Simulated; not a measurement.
Unnamed-code input:

Unnamed-code input:
```yaml
crystal:
  lattice:
    - [5.6167867289, 0.0, 0.0]
    - [-2.8083933645, 4.8642799949, 0.0]
    - [0.0, 0.0, 4.5665759438]
  atoms:
    - { symbol: Al, position: [0.3333333333, 0.6666666667, 0.25] }
    - { symbol: Al, position: [0.6666666667, 0.3333333333, 0.75] }
    - { symbol: Ti, position: [0.8303609942, 0.6607219885, 0.25] }
    - { symbol: Ti, position: [0.1696390058, 0.8303609942, 0.75] }
    - { symbol: Ti, position: [0.3392780115, 0.1696390058, 0.25] }
    - { symbol: Ti, position: [0.1696390058, 0.3392780115, 0.75] }
    - { symbol: Ti, position: [0.8303609942, 0.1696390058, 0.25] }
    - { symbol: Ti, position: [0.6607219885, 0.8303609942, 0.75] }
kpoints:
  mp_grid: { grid: [9, 9, 9] }
basis: { xc_grid: 2 }
hamiltonian:
  xc: lda
  pseudopotentials: { kind: paw }
scf:
  occupations: { method: gaussian, width: 0.1 }
relax:
  f_tol: 0.002
  max_steps: 60
  cell: { stress_tol: 0.015 }
output: { eigenvalues: true }
```

Output (shortened):

```
Relaxation: its limit of steps is 60 (relax.max_steps)
Pseudopotentials: kind: paw
Pseudopotential: Al, paw, valence charge 3
Pseudopotential: Ti, paw, valence charge 12
Functional definition: SPW92
Crystal: 8 atoms, lattice volume = 124.766 Å³
Basis set: ecut = 420 eV, 2427 PW (Γ), exchange–correlation on 80×80×64 points (8 copies of the dense FFT grid, shifted against one another)
Bands: 47, of which v1, the nominal top of the filled ones, is band 39 counted from 1 (38 counted from 0)
Symmetry: 24 space group operations
Space group: P63/mmc (ITA 194), of the structure as read, at distance tolerance 5.0e-5 Å
k-points: 60 of 729
PAW frozen core: Al, regenerated for the run's functional, and the local potential with it
PAW frozen core: Ti, regenerated for the run's functional, and the local potential with it
Initial wavefunctions: pseudopotential atomic-orbital guess
Eigensolver: davidson
Functional: x = slater, c = lda
all-band conjugate gradients solve this SCF's bands
SCF 1 converged in 7 iterations: F = -15729.932902 eV  dr2 = 8.02e-9
relax step   1: F+E_penalty+E_count = -15729.93290203 eV  Δ(F+E_penalty+E_count) = +0.000e0 eV  max|allowed force component| = 3.958e-3 eV/Å  Δτ_max = 0.0000 Å  P = -0.043 GPa  Ω = 124.766 Å³  (7 SCF iters, dr2 threshold 1.00e-7 eV, accepted)
density extrapolation: transplant  |δρ|_rms = 2.800e-2 e/Å³  SAD shift = 1.147e-3 e/Å³
Crystal: 8 atoms, lattice volume = 124.703 Å³
Initial density: handed on by an earlier stage of this run
Initial wavefunctions: those handed on with the density
SCF 2 converged in 6 iterations: F = -15729.932929 eV  dr2 = 1.61e-11
relax step   2: F+E_penalty+E_count = -15729.93292945 eV  Δ(F+E_penalty+E_count) = -2.742e-5 eV  max|allowed force component| = 4.297e-4 eV/Å  Δτ_max = 0.0004 Å  P = +0.024 GPa  Ω = 124.703 Å³  energy of the carried Pulay correction = +1.922e-5 eV  (6 SCF …
density extrapolation: transplant  |δρ|_rms = 2.801e-2 e/Å³  SAD shift = 2.161e-4 e/Å³
Crystal: 8 atoms, lattice volume = 124.727 Å³
SCF 3 converged in 6 iterations: F = -15729.932924 eV  dr2 = 2.84e-13
relax step   3: F+E_penalty+E_count = -15729.93292417 eV  Δ(F+E_penalty+E_count) = +5.283e-6 eV  max|allowed force component| = 2.774e-4 eV/Å  Δτ_max = 0.0000 Å  P = -0.002 GPa  Ω = 124.727 Å³  energy of the carried Pulay correction = +1.189e-5 eV  (6 SCF …
Crystal: 8 atoms, lattice volume = 124.727 Å³
Initial wavefunctions: pseudopotential atomic-orbital guess (no wavefunctions were taken with the density)
SCF 4 converged in 8 iterations: F = -15729.932911 eV  dr2 = 3.58e-18
relax step   4: F+E_penalty+E_count = -15729.93291058 eV  Δ(F+E_penalty+E_count) = +1.359e-5 eV  max|allowed force component| = 2.778e-4 eV/Å  Δτ_max = 0.0000 Å  P = -0.002 GPa  Ω = 124.727 Å³  stress off target by 2.47e-3 GPa  SCF on the basis re-selected at …
SCF converged after 8 iterations
Stability not checked: this state was not tested for a lower state beside it, because too few of the mixer's solves of this state at the end of the SCF gave a …
Free energy (F): -15729.932911 eV
Harris-Foulkes:  -15729.932911 eV  (|F-HF|=0.00e0)
Internal energy: -15729.911664 eV  (E = F + TS)
E sigma→0 (E₀):  -15729.922287 eV
Entropy (-TS):   -0.021247 eV (-2.656 meV/atom)
Fermi energy:    12.823130 eV
--- Per-component energies (eV) ---
  E_band       = -895.748526
  E_kinetic    = 1694.704775
  E_local      = -5429.226115  (includes V_loc(G=0)·N_el)
  E_nonlocal   = 97.465724
  E_hartree    = 2289.426888
  E_xc         = -663.720133
  E_vxc        = -794.976812  (∫ρ·V_xc dr)
  E_paw        = -6883.800771  (= ΣΔE_a)
  E_vpaw       = -1042.570514  (= ΣTr[D̂ρ^β])
  E_aug_tail   = 0.000640  (compensation charges beyond the density's cutoff)
  E_ewald      = -6836.829807
  E_core_change = 2.067135  (= ΣΔE_core)
  E_smearing   = -0.021247  (= −TS)
  E_closure    = 0.000000  (closes the sum)
  Σ components = -15729.932911   (vs F -15729.932911, Δ=0.00e0)
--- Forces (eV/Å), atoms counted from 1 ---
  atom   1  Al     0.00000000     0.00000000     0.00000000
  atom   2  Al     0.00000000     0.00000000     0.00000000
  atom   3  Ti     0.00000000     0.00027779     0.00000000
  atom   4  Ti    -0.00024058     0.00013890     0.00000000
  atom   5  Ti    -0.00024058    -0.00013890     0.00000000
  atom   6  Ti     0.00000000    -0.00027779     0.00000000
  atom   7  Ti     0.00024058    -0.00013890     0.00000000
  atom   8  Ti     0.00024058     0.00013890     0.00000000
  max |Σ_I F_I| component: 4.85e-18 eV/Å
--- Stress (GPa, compression-positive) ---
       -0.001767       0.000000       0.000000
        0.000000      -0.001767       0.000000
        0.000000       0.000000      -0.002473
  P = ⅓ Tr σ = -0.0020 GPa (-0.020 kbar)
  The stress holds the Pulay correction. Without it, at fixed plane waves, as pw.x and ABINIT print it: P = -0.0507 GPa
  The stress includes an estimate of the error left by incomplete SCF convergence (largest component  0.0000 GPa; it does not cover the PAW one-centre terms).
--- Band table (eV; the first three rows and the last of 60) ---
  k-point 0: bands = ["-43.0333", "-42.9068", "-42.9017", "-42.9017", "-42.8412", "-42.8412", "-19.9376", "-19.9121", "-19.7787", "-19.7256", "-19.7256", "-19.6625", "-19.6625", "-19.6609", "-19.6609", "-19.4654", "-19.3721", "-19.3721", "-19.2974", …
  k-point 1: bands = ["-43.0295", "-42.9107", "-42.8998", "-42.8998", "-42.8431", "-42.8431", "-19.9358", "-19.9093", "-19.7683", "-19.7658", "-19.7658", "-19.6799", "-19.6799", "-19.6093", "-19.6093", "-19.4591", "-19.3651", "-19.3651", "-19.3137", …
  k-point 2: bands = ["-43.0186", "-42.9217", "-42.8946", "-42.8946", "-42.8483", "-42.8483", "-19.9307", "-19.9048", "-19.8098", "-19.8098", "-19.7348", "-19.7219", "-19.7219", "-19.5325", "-19.5325", "-19.4409", "-19.3601", "-19.3526", "-19.3526", …
  k-point 59: bands = ["-42.9317", "-42.9317", "-42.9219", "-42.9002", "-42.8710", "-42.8710", "-19.8035", "-19.8035", "-19.7436", "-19.7436", "-19.7100", "-19.6843", "-19.5513", "-19.5513", "-19.5342", "-19.5284", "-19.4226", "-19.4226", "-19.3575", …
  band table: 47 of 47 bands, residual norms ≤ 1.0e-3 eV
--- Relaxed structure (3 steps of the walk, 3 accepted, 1 SCFs on fresh bases) ---
  F+E_penalty+E_count = -15729.93291058 eV   max|allowed force component| = 2.778e-4 eV/Å   (the final SCF, on the basis selected at the relaxed cell)
to start a new deck from the relaxed geometry:
  cell:  # Å, volume = 124.7271 Å³
    - [5.6164558132414895, 2.8865905575711565e-11, 0.0]
    - [-2.808227906645743, 4.863993413485486, 0.0]
    - [0.0, 0.0, 4.565679639178235]
  atoms:
    - { symbol: Al, position: [0.33333333333333326, 0.6666666666666665, 0.25] }
    - { symbol: Al, position: [0.6666666666666666, 0.33333333333333326, 0.7500000000000001] }
    - { symbol: Ti, position: [0.8303257782994908, 0.6606515565989818, 0.25] }
    - { symbol: Ti, position: [0.16967422170050891, 0.8303257782994907, 0.7500000000000001] }
    - { symbol: Ti, position: [0.339348443401018, 0.16967422170050903, 0.25] }
    - { symbol: Ti, position: [0.169674221700509, 0.33934844340101805, 0.7500000000000001] }
    - { symbol: Ti, position: [0.8303257782994907, 0.16967422170050903, 0.25] }
    - { symbol: Ti, position: [0.6606515565989819, 0.8303257782994911, 0.7500000000000001] }
```

Cost: very roughly 80 core-seconds on shared cores.

Space group P6_3/mmc. The cell was relaxed with LDA under the symmetry of its start. No spin polarisation was allowed.

Potentials: the later of the program's two PAW sets.

The unnamed code is a plane-wave DFT program.
